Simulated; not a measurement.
## How settings move the G0W0 gap of B2SbAs (ordering on zincblende)

B2SbAs as one 4-atom ordering (R3m) on the zincblende lattice, relaxed with r2SCAN; one-shot G0W0 without spin-orbit coupling. No spin polarisation. The prototype was imposed, so other structures may be more stable.

```
As Sb B
1.0
     1.77745    1.02621    5.81207
    -1.77745    1.02621    5.81207
     0.00000   -2.05242    5.81207
As Sb B
1 1 2
Direct
  0.00133 0.00133 0.00133
  0.49926 0.49926 0.49926
  0.62999 0.62999 0.62999
  0.11942 0.11942 0.11942
```

Gaps are read over the mesh points alone. G0W0 here is at a finite number of bands, screening cutoff and k mesh, not at the basis limit.
```tsv
start	potentials	frequency model	mesh	empty bands	screening cutoff (eV)	Kohn-Sham gap (eV)	G0W0 gap (eV)	rough cost
PBE	PAW	contour deformation	4×4×4	103	80	0.81	1.11	100 core-seconds
PBE	PAW	contour deformation	4×4×4	239	140	0.81	1.23	6 core-minutes
PBE	PAW	contour deformation	4×4×4	439	210	0.81	1.28	26 core-minutes
HSE06	PAW	contour deformation	4×4×4	239	140	1.39	1.47	10 core-minutes
LDA	PAW	contour deformation	4×4×4	239	140	0.80	1.24	6 core-minutes
r2SCAN	PAW	contour deformation	4×4×4	239	140	0.93	1.34	6 core-minutes
PBE	PAW	Godby-Needs pole	4×4×4	239	140	0.81	1.18	6 core-minutes
PBE	PAW	contour deformation	6×6×6	103	80	0.82	1.12	13 core-minutes
PBE	norm-conserving	contour deformation	4×4×4	239	140	0.82	1.23	14 core-minutes
```

G0W0 moves the gap on the mesh from 0.81 eV (PBE) to 1.28 eV (Γ to F). Renormalisation factors Z lie between 0.76 and 0.80.

Raising bands and cutoff together moves the gap by +0.12 eV (80 to 140 eV), then +0.05 eV (140 to 210 eV); the last step is still large, so the basis limit isn't reached. Starting from HSE06 (1.39 eV against PBE's 0.81 eV) gives 1.47 eV, +0.24 eV from G0W0@PBE at the same screening cutoff. Starting from LDA (0.80 eV against PBE's 0.81 eV) gives 1.24 eV, +0.01 eV from G0W0@PBE at the same screening cutoff. Starting from r2SCAN (0.93 eV against PBE's 0.81 eV) gives 1.34 eV, +0.11 eV from G0W0@PBE at the same screening cutoff. The Godby-Needs plasmon pole differs from contour deformation by -0.05 eV. A 6×6×6 mesh in place of 4×4×4 changes the opening over PBE by +0.01 eV (the gap on the mesh by +0.01 eV). Norm-conserving potentials (wave cutoff 1143 eV against 420 eV) shift the quasiparticle gap by 0.00 eV and the PBE gap by +0.01 eV. r2SCAN runs take a wave cutoff of 500 eV.

Hardware for the timed runs behind this: 2 threads of Arm Neoverse V1. The hosts were shared with other jobs. The program was a development build.
